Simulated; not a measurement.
Consider the following.

FeCo:
```
CELL_PARAMETERS angstrom
      0.00000     2.79467     2.79467
      2.79467     0.00000     2.79467
      2.79467     2.79467     0.00000
ATOMIC_POSITIONS crystal
  Fe 0.25000 0.25000 0.25000
  Fe 0.00000 0.00000 0.00000
  Co 0.50000 0.50000 0.50000
  Co 0.75000 0.75000 0.75000
```
The run is spin-polarised.

This is the PBEsol-relaxed structure.

**Question.** All from plane-wave PAW PBEsol, unless another level is named. Predict the magnetic order.

**Answer.** ferromagnetic.

Space group Fd-3m. The cell is a constructed one: a structure type filled with these elements; neither database checked (COD, Materials Project) lists it. It is not the phase usual at ambient conditions (space group No. 221). The PBEsol relaxation kept the symmetry of its start; whether a distortion lowers the energy is not shown. Magnetic state: ferromagnetic, chosen from 5 collinear starts compared on coarse meshes (ties went to the first, and starts can fall back to one state), not a proven ground state.

Potentials: the earlier of the program's two PAW sets. The files were generated under PBE; for other functionals the program regenerates the frozen cores, and for LDA and PBEsol the local potential too.
